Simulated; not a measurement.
Relaxed HgS (cinnabar type, space group P3_221):

```
HgS
1.0
    4.13867     0.00000     0.00000
   -2.06933     3.58419     0.00000
    0.00000     0.00000     9.40786
Hg S
3 3
Direct
  0.71009   0.00000   0.66667
  0.00000   0.71009   0.33333
  0.28991   0.28991   0.00000
  0.49985   0.00000   0.16667
  0.00000   0.49985   0.83333
  0.50015   0.50015   0.50000
```

Computed with PBEsol (plane waves to 420 eV, PAW, scalar-relativistic). k mesh 8×8×3 (Γ-centred), Fermi-Dirac smearing 0.05 eV. HgS was relaxed with its symmetry unable to fall. Spin-orbit coupling is left out, though Hg is heavy.

One atom of the cell was then moved (with its periodic images), all else fixed, and the forces (eV/Å) came out as:

```
atom      Fx      Fy      Fz
----  ------  ------  ------
Hg1    0.107   0.598   0.656
Hg2    0.015   0.013  -0.109
Hg3    2.730  -1.587   2.637
S4    -0.021   0.139   0.196
S5    -2.912   0.960  -3.499
S6     0.080  -0.123   0.119
```

### Question
Which atom was moved, and by which vector (Å)?

### Answer
S5, by (0.20, 0.00, 0.20), 0.28 Å in all.

(A displaced cell: forces are minus the slopes of the energy, force constants its curvatures, and phonons follow from these.)
